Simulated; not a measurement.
YN (rock salt)

```
CELL_PARAMETERS angstrom
      0.00000     2.42808     2.42808
      2.42808     0.00000     2.42808
      2.42808     2.42808     0.00000
ATOMIC_POSITIONS crystal
  Y  0.00000 0.00000 0.00000
  N  0.50000 0.50000 0.50000
```

The slice is a {111} plane (indices of the conventional cell) through the point (0.500, 0.500, 0.500) (fractional), spanned by u = [100] and v = [-1 2 0] in vectors of this cell: u (3.43 Å) and v (5.95 Å, at 90° to u). It covers one period; positions are fractions (u, v).

These are PBEsol (plane waves to 420 eV, PAW, scalar-relativistic) values and carry that method's errors. k mesh 12×12×12. Inside the PAW spheres the values are not all-electron values, and peaks at nuclei hang on which shells count as valence. The relaxation of YN began in P3_121 and ended in this group. YN is run without spin polarisation. YN was relaxed with its symmetry unable to fall.

Task: Sketch the valence electron density on this plane as a map.

Result: 
```
|@@%+-.   .-+%@|
|%%*=-.   .-=*%|
|*+=-:     :-=+|
|--:..     ..:-|
|:..         ..|
|              |
|     ..:..    |
|   ..:---:..  |
|   :-=+*+=-:  |
|  .-=*%%%*=-. |
|  .-+%@@@%+-. |
|  :-*%@@@%*-: |
|  .-+%@@@%+-. |
|  .-=*%%%*=-. |
|   :-=+*+=-:  |
|   ..:---:..  |
|     ..:..    |
|              |
|:..         ..|
|--:..     ..:-|
|*+=-:     :-=+|
|%%*=-.   .-=*%|
|@@%+-.   .-+%@|
|@@%*-:   :-*%@|
```
Scale: ten equal steps from -0.98 (start of ' ') to 0.54 (end of '@'), in the order ' .:-=+*#%@'. Values: log₁₀ of the valence density in e/Å³. The map has 14 points along u (one character each, u = 0 at the left) and 24 along v (v = 0 in the bottom row). The scale is logarithmic, as a density can span decades between atoms and voids.
